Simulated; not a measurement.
Input file for the program:

Input:
```yaml
crystal:
  lattice:
    - [6.6794429229, 0.0, 0.0]
    - [0.0, 6.6794429229, 0.0]
    - [0.0, 0.0, 6.6794429229]
  atoms:
    - { symbol: Cd, position: [0.5, 0.5, 0.0] }
    - { symbol: Cd, position: [0.0, 0.5, 0.5] }
    - { symbol: Cd, position: [0.0, 0.0, 0.0] }
    - { symbol: Cd, position: [0.5, 0.0, 0.5] }
    - { symbol: Se, position: [0.1024762712, 0.8975237288, 0.3975237288] }
    - { symbol: Se, position: [0.8975237288, 0.1024762712, 0.6024762712] }
    - { symbol: Se, position: [0.3975237288, 0.1024762712, 0.8975237288] }
    - { symbol: Se, position: [0.6024762712, 0.8975237288, 0.1024762712] }
    - { symbol: Se, position: [0.6024762712, 0.6024762712, 0.6024762712] }
    - { symbol: Se, position: [0.3975237288, 0.3975237288, 0.3975237288] }
    - { symbol: Se, position: [0.8975237288, 0.3975237288, 0.1024762712] }
    - { symbol: Se, position: [0.1024762712, 0.6024762712, 0.8975237288] }
kpoints:
  mp_grid: { grid: [4, 4, 4] }
hamiltonian:
  xc: r2scan
  pseudopotentials: { kind: paw }
scf:
  occupations: { method: gaussian, width: 0.01 }
relax:
  f_tol: 0.01
  max_steps: 60
  cell: { stress_tol: 0.008 }
output: { eigenvalues: true }
```

Output (shortened):

```
Pseudopotential: Cd, paw, valence charge 20
Pseudopotential: Se, paw, valence charge 16
Functional definition: r2SCAN
Crystal: 12 atoms, lattice volume = 298.003 Å³
Basis set: ecut = 500 eV, 7521 PW (Γ), exchange–correlation on 200×200×200 points (64 copies of the dense FFT grid, shifted against one another)
Bands: 125, of which v1, the nominal top of the filled ones, is band 104 counted from 1 (103 counted from 0)
Symmetry: 24 space group operations
Space group: Pa-3 (ITA 205), of the structure as read, at distance tolerance 6.7e-5 Å
k-points: 11 of 64
SCF iter   1: F=—  HF=-76903.269369 eV  |F-HF|=—  |Δ(HF+E_count)|=         —  Δρ=5.78e-3  dr2=7.05e-2  dr2_τ=7.28e-2  ethr=1.77e-3  ⟨swp⟩=6.0  Hψ=4764  notcnv=0  defer=2
preconditioner: auto → Resta (q_TF=auto, 2.570 Å⁻¹)
SCF iter   2: F=—  HF=-76903.316713 eV  |F-HF|=—  |Δ(HF+E_count)|=   4.73e-2  Δρ=3.43e-3  dr2=2.37e-2  dr2_τ=2.42e-3  ethr=3.39e-5  ⟨swp⟩=3.0  Hψ=2809  notcnv=0  defer=150
SCF iter   3: F=—  HF=-76903.322880 eV  |F-HF|=—  |Δ(HF+E_count)|=   6.17e-3  Δρ=9.28e-4  dr2=2.47e-3  dr2_τ=1.34e-4  ethr=1.14e-5  ⟨swp⟩=2.5  Hψ=1954  notcnv=0  defer=150
SCF iter   4: F=—  HF=-76903.323544 eV  |F-HF|=—  |Δ(HF+E_count)|=   6.64e-4  Δρ=2.15e-4  dr2=8.16e-5  dr2_τ=8.25e-6  ethr=1.19e-6  ⟨swp⟩=2.0  Hψ=2274  notcnv=0  defer=150
SCF iter   5: F=—  HF=-76903.323227 eV  |F-HF|=—  |Δ(HF+E_count)|=   3.17e-4  Δρ=5.78e-5  dr2=1.03e-5  dr2_τ=4.13e-7  ethr=3.92e-8  ⟨swp⟩=2.5  Hψ=2366  notcnv=0  defer=150
SCF iter   6: F=—  HF=-76903.323231 eV  |F-HF|=—  |Δ(HF+E_count)|=   4.32e-6  Δρ=1.62e-5  dr2=6.08e-7  dr2_τ=1.80e-8  ethr=4.97e-9  ⟨swp⟩=2.0  Hψ=1729  notcnv=0  defer=150
SCF iter   7: F=-76903.323232 eV  HF=-76903.323232 eV  |F-HF|=8.02e-9  |Δ(HF+E_count)|=   1.24e-7  Δρ=3.48e-6  dr2=4.73e-8  dr2_τ=1.77e-9  ethr=4.81e-11  ⟨swp⟩=9.4  Hψ=6843  notcnv=0
SCF 1 converged in 7 iterations: F = -76903.323232 eV  dr2 = 4.73e-8
relax step   1: F+E_penalty+E_count = -76903.32323157 eV  Δ(F+E_penalty+E_count) = +0.000e0 eV  max|allowed force component| = 2.238e-4 eV/Å  Δτ_max = 0.0000 Å  P = +0.000 GPa  Ω = 298.003 Å³  (7 SCF iters, dr2 threshold 1.00e-7 eV, accepted)
Crystal: 12 atoms, lattice volume = 298.003 Å³
iter 1 solved again at ethr=5.42e-8 eV; its pass at ethr=3.10e-3 eV (dr2=1.13e-4 eV) is discarded
SCF iter   1: F=—  HF=-76903.323647 eV  |F-HF|=—  |Δ(HF+E_count)|=         —  Δρ=3.50e-6  dr2=4.82e-8  dr2_τ=2.05e-9  ethr=5.42e-8  ⟨swp⟩=3.5  Hψ=8858  notcnv=0
preconditioner: auto → Resta (q_TF=auto, 2.570 Å⁻¹)
SCF iter   2: F=—  HF=-76903.323232 eV  |F-HF|=—  |Δ(HF+E_count)|=   4.16e-4  Δρ=2.09e-6  dr2=1.83e-8  dr2_τ=4.97e-10  ethr=2.32e-11  ⟨swp⟩=2.0  Hψ=2479  notcnv=0
SCF iter   3: F=—  HF=-76903.323232 eV  |F-HF|=—  |Δ(HF+E_count)|=   7.31e-9  Δρ=5.84e-7  dr2=1.42e-9  dr2_τ=1.73e-10  ethr=8.78e-12  ⟨swp⟩=2.0  Hψ=1903  notcnv=0
SCF iter   4: F=—  HF=-76903.323232 eV  |F-HF|=—  |Δ(HF+E_count)|=  4.66e-10  Δρ=1.38e-7  dr2=4.45e-11  dr2_τ=4.81e-12  ethr=1.00e-12  ⟨swp⟩=2.0  Hψ=1903  notcnv=0
SCF iter   5: F=—  HF=-76903.323232 eV  |F-HF|=—  |Δ(HF+E_count)|=  2.91e-11  Δρ=5.09e-8  dr2=6.15e-12  dr2_τ=5.18e-13  ethr=1.00e-12  ⟨swp⟩=1.0  Hψ=1375  notcnv=0
SCF iter   6: F=-76903.323232 eV  HF=-76903.323232 eV  |F-HF|=1.46e-11  |Δ(HF+E_count)|=    0.00e0  Δρ=1.75e-8  dr2=5.68e-13  dr2_τ=1.71e-13  ethr=1.00e-12  ⟨swp⟩=4.0  Hψ=4851  notcnv=0
SCF 2 converged in 6 iterations: F = -76903.323232 eV  dr2 = 5.68e-13
relax step   2: F+E_penalty+E_count = -76903.32323158 eV  Δ(F+E_penalty+E_count) = -9.532e-9 eV  max|allowed force component| = 2.150e-4 eV/Å  Δτ_max = 0.0000 Å  P = +0.000 GPa  Ω = 298.003 Å³  stress off target by 3.50e-4 GPa  SCF on the basis re-selected at …
basis re-selected at this cell: Δ(F+E_penalty+E_count) = -9.532e-9 eV, ΔP = +0.000 GPa vs the last step
the relaxation is at rest under the 24 symmetry operations that the run kept from its start: a minimum is not shown …
SCF converged after 6 iterations
Stability not checked: this state was not tested for a lower state beside it, because too few of the mixer's solves of this state at the end of the SCF gave a …
Free energy (F): -76903.323232 eV
Harris-Foulkes:  -76903.323232 eV  (|F-HF|=1.46e-11)
Internal energy: -76903.323232 eV  (E = F + TS)
E sigma→0 (E₀):  -76903.323232 eV
Fermi energy:    9.722157 eV
--- Per-component energies (eV) ---
  E_band       = -5088.311342
  E_kinetic    = 2968.288361
  E_local      = -32892.632481  (includes V_loc(G=0)·N_el)
  E_nonlocal   = -4616.542888
  E_hartree    = 15884.659423
  E_xc         = -1457.057235
  E_vxc        = -1824.777630  (∫ρ·V_xc dr)
  E_paw        = -31831.474224  (= ΣΔE_a)
  E_vpaw       = -601.764090  (= ΣTr[D̂ρ^β])
  E_aug_tail   = -0.001642  (compensation charges beyond the density's cutoff)
  E_vtau       = 109.800153  (kinetic-family band-sum trace: ∫τ·v_τ [+ j·A + Jᵃ·Aᵃ] dr)
  E_ewald      = -24942.185299
  E_core_change = -16.377245  (= ΣΔE_core)
  E_smearing   =  0.000000  (= −TS)
  E_closure    = 0.000000  (closes the sum)
  Σ components = -76903.323232   (vs F -76903.323232, Δ=0.00e0)
  [band-id]    e_kinetic+e_local+e_nonlocal+2·e_hartree+e_vxc+e_vpaw+e_augmentation_tail+e_vtau = -5088.311372   (vs E_band -5088.311342, Δ=-3.09e-5)
--- Forces (eV/Å), atoms counted from 1 ---
  atom   1  Cd     0.00000000     0.00000000     0.00000000
  atom   2  Cd     0.00000000     0.00000000     0.00000000
  atom   3  Cd     0.00000000     0.00000000     0.00000000
  atom   4  Cd     0.00000000     0.00000000     0.00000000
  atom   5  Se     0.00021505    -0.00021505    -0.00021505
  atom   6  Se    -0.00021505     0.00021505     0.00021505
  atom   7  Se    -0.00021505     0.00021505    -0.00021505
  atom   8  Se     0.00021505    -0.00021505     0.00021505
  atom   9  Se     0.00021505     0.00021505     0.00021505
  atom  10  Se    -0.00021505    -0.00021505    -0.00021505
  atom  11  Se    -0.00021505    -0.00021505     0.00021505
  atom  12  Se     0.00021505     0.00021505    -0.00021505
  max |Σ_I F_I| component: 8.94e-19 eV/Å
--- Stress (GPa, compression-positive) ---
        0.000350       0.000000       0.000000
        0.000000       0.000350       0.000000
        0.000000       0.000000       0.000350
  P = ⅓ Tr σ = 0.0003 GPa (0.003 kbar)
--- Band table (eV; the first three rows and the last of 11) ---
  k-point 0: bands = ["-96.0107", "-96.0107", "-96.0107", "-96.0107", "-56.1766", "-56.1766", "-56.1766", "-56.1765", "-56.1765", "-56.1765", "-56.1765", "-56.1765", "-56.1759", "-56.1759", "-56.1759", "-56.1759", "-39.7352", "-39.7352", "-39.7352", …
  k-point 1: bands = ["-96.0107", "-96.0107", "-96.0107", "-96.0107", "-56.1766", "-56.1766", "-56.1766", "-56.1766", "-56.1765", "-56.1765", "-56.1765", "-56.1765", "-56.1759", "-56.1759", "-56.1759", "-56.1759", "-39.7351", "-39.7351", "-39.7351", …
  k-point 2: bands = ["-96.0107", "-96.0107", "-96.0107", "-96.0107", "-56.1766", "-56.1766", "-56.1766", "-56.1766", "-56.1765", "-56.1765", "-56.1765", "-56.1765", "-56.1759", "-56.1759", "-56.1759", "-56.1759", "-39.7351", "-39.7351", "-39.7351", …
  k-point 10: bands = ["-96.0107", "-96.0107", "-96.0107", "-96.0107", "-56.1766", "-56.1766", "-56.1766", "-56.1766", "-56.1765", "-56.1765", "-56.1765", "-56.1765", "-56.1759", "-56.1759", "-56.1759", "-56.1759", "-39.7351", "-39.7351", "-39.7351", …
--- Relaxed structure (1 steps of the walk, 1 accepted, 1 SCFs on fresh bases) ---
  F+E_penalty+E_count = -76903.32323158 eV   max|allowed force component| = 2.150e-4 eV/Å   (the final SCF, on the basis selected at the relaxed cell)
  cell:  # Å, volume = 298.0031 Å³
    - [6.6794429229, 0.0, 0.0]
    - [0.0, 6.6794429229, 0.0]
    - [0.0, 0.0, 6.6794429229]
  atoms:
    - { symbol: Cd, position: [0.5, 0.5, 0.0] }
    - { symbol: Cd, position: [0.0, 0.5, 0.5] }
    - { symbol: Cd, position: [0.0, 0.0, 0.0] }
    - { symbol: Cd, position: [0.5, 0.0, 0.5] }
    - { symbol: Se, position: [0.1024762712, 0.8975237288, 0.3975237288] }
    - { symbol: Se, position: [0.8975237288, 0.1024762712, 0.6024762712] }
    - { symbol: Se, position: [0.3975237288, 0.1024762712, 0.8975237288] }
    - { symbol: Se, position: [0.6024762712, 0.8975237288, 0.1024762712] }
    - { symbol: Se, position: [0.6024762712, 0.6024762712, 0.6024762712] }
    - { symbol: Se, position: [0.3975237288, 0.3975237288, 0.3975237288] }
    - { symbol: Se, position: [0.8975237288, 0.3975237288, 0.1024762712] }
    - { symbol: Se, position: [0.1024762712, 0.6024762712, 0.8975237288] }
```

Cost: around 2.4 core-minutes (rough) on shared cores.

The workflow started from a Materials Project entry (that database holds measured and hypothetical structures alike); the Crystallography Open Database copy checked does not list it. Whether it is the stable phase at ambient conditions was not checked. The r²SCAN relaxation kept the symmetry of its start; its stability against distortions is not shown here. Spin–orbit coupling is left out wherever it is not named.

Potentials: the later of the program's two PAW sets.

The program is a plane-wave DFT code.
